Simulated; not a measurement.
**SrRuO3: computed property card**

SrRuO3:
```xyz
5
Lattice="3.9113 0.0000 0.0000 0.0000 3.9113 0.0000 0.0000 0.0000 3.9113" Properties=species:S:1:pos:R:3 pbc="T T T"
Sr     0.0000     0.0000     0.0000
Ru     1.9557     1.9557     1.9557
O      1.9557     1.9557     0.0000
O      1.9557     0.0000     1.9557
O      0.0000     1.9557     1.9557
```
The run is spin-polarised; directions of the spins, atom by atom: 0 ↑ 0 0 0.

Space group Pm-3m (No. 221), cubic perovskite; conventional cell a = b = c = 3.911 Å, α = β = γ = 90.00°.

Method: PBEsol in a plane-wave PAW code. Structure relaxed to zero pressure with the same functional. Other levels are named where they apply.

Cell and energy:

- Volume per atom = 11.97 Å³
- Density = 6.57 g/cm³
- Formation energy from the elements (no fitted shifts) = -1805 meV/atom

Electronic structure:

- Electronic character = metallic (no gap)
- Density of states at the Fermi level = 0.53 states/eV per atom (mean over ±0.08 eV)

Magnetism:

* **Magnetic order**: ferromagnetic
* **Net moment**: 0.34 μB per atom

Mechanics:

- Bulk modulus (Birch–Murnaghan fit): 185 GPa
- Pressure derivative B′: 4.2
- Elastic constants (relaxed ions, GPa): C11 = 291, C12 = 125, C44 = 68.9
- Mechanical stability: stable (all eigenvalues of C positive)
- Hill bulk and shear moduli: 180 and 74.3 GPa
- Young's modulus: 196 GPa
- Poisson's ratio: 0.32
- Debye temperature from the elastic constants: 490 K

The start of the workflow was typed in or built on a structure type; the Crystallography Open Database copy checked does not list it. COD files the formula under space group No. 62. Its standing as an ambient phase is unchecked. The cell was relaxed with PBEsol under the symmetry of its start; its stability against distortions is not shown here. The final state is ferromagnetic, chosen from 4 collinear starts compared on coarse meshes (ties went to the first, and starts can fall back to one state), not a proven ground state. No Hubbard U is applied. As this level gives no gap, shear constants depend on the k-mesh and smearing (Fermi–Dirac, 0.1 eV here). On the denser mesh and wider smearing of the elastic run this cell carries a stress of 0.4 GPa. The references are the lowest solids computed at this level, not always the standard phases (solids in place of the gases). Scalar-relativistic: spin–orbit coupling is off unless named, which matters more the heavier the elements.

Potentials: the earlier of the program's two PAW sets. The files were generated under PBE; for other functionals the program regenerates the frozen cores, and for LDA and PBEsol the local potential too.
